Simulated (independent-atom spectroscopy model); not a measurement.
# X-ray reflectivity of BN / CeO₂ / Ru / Ta / SiC

Calculated: specular X-ray reflectivity by Parratt recursion with Névot-Croce roughness and Henke factors; no beam divergence or background; θ is the grazing angle of incidence, not 2θ. Photon energy 8047.8 eV; layers from the top.

| layer | density (g/cm³) | thickness (nm) | roughness of its top (nm) |
| --- | --- | --- | --- |
| BN | 1.99 | 2.64 | 0.45 |
| CeO₂ | 6.25 | 12.3 | 0.57 |
| Ru | 12.26 | 6.95 | 0.23 |
| Ta | 14.7 | 55.3 | 0.34 |
| SiC | 3.21 | substrate | 0.45 |

(θ (°), log₁₀ R): (0.060, -0.01), (0.070, -0.02), (0.080, -0.02), (0.090, -0.02), (0.100, -0.02), (0.110, -0.03), (0.120, -0.03), (0.130, -0.03), (0.140, -0.04), (0.150, -0.04), (0.160, -0.04), (0.170, -0.05), (0.180, -0.05), (0.190, -0.06), (0.200, -0.06), (0.210, -0.07), (0.220, -0.07), (0.230, -0.08), (0.240, -0.09), (0.250, -0.10), (0.260, -0.11), (0.270, -0.12), (0.280, -0.14), (0.290, -0.15), (0.300, -0.17), (0.310, -0.20), (0.320, -0.23), (0.330, -0.27), (0.340, -0.32), (0.350, -0.39), (0.360, -0.49), (0.370, -0.62), (0.380, -0.82), (0.390, -1.10), (0.400, -1.39), (0.410, -1.34), (0.420, -1.03), (0.430, -0.79), (0.440, -0.64), (0.450, -0.56), (0.460, -0.53), (0.470, -0.54), (0.480, -0.62), (0.490, -0.74), (0.500, -0.89), (0.510, -1.03), (0.520, -1.21), (0.530, -1.35), (0.540, -1.50), (0.550, -1.75)

The reflectivity stays below one half from 0.34° on. Away from its ends the grid shows 1 minimum deeper than 0.02 in log₁₀ R, and log₁₀ R is -1.8 at 0.55°.
